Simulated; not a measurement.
An input:

Input:
```yaml
crystal:
  lattice:
    - [2.8192723236, 0.0, 0.0]
    - [-1.4096361618, 2.4415614525, 0.0]
    - [0.0, 0.0, 9.2002407022]
  atoms:
    - { symbol: Al, position: [0.0, 0.0, 0.0] }
    - { symbol: Al, position: [0.0, 0.0, 0.5] }
    - { symbol: Al, position: [0.3333333333, 0.6666666667, 0.25] }
    - { symbol: Al, position: [0.6666666667, 0.3333333333, 0.75] }
kpoints:
  mp_grid: { grid: [17, 17, 5] }
basis: { xc_grid: 2 }
hamiltonian:
  xc: lda
  pseudopotentials: { kind: paw }
scf:
  occupations: { method: gaussian, width: 0.1 }
relax:
  f_tol: 0.002
  max_steps: 60
  cell: { stress_tol: 0.015 }
output: { eigenvalues: true }
```

**Question.** How many symmetry operations and irreducible k-points will the run report?

**Answer.** 24 operations, 99 of 1445 k-points.

**Question.** With a cutoff of 420 eV, how many plane waves at Γ?

**Answer.** 1255.

It took roughly 14 core-seconds on shared server cores.

Space group P6_3/mmc (dhcp (α-La type)). The first step of the workflow began from a Materials Project structure, measured or hypothetical; the Crystallography Open Database copy checked does not list it. It is not the phase usual at ambient conditions (space group No. 225). The cell was relaxed with LDA under the symmetry of its start; its stability against distortions is not shown here.

Potentials: the later of the program's two PAW sets.

The program is a plane-wave DFT code.
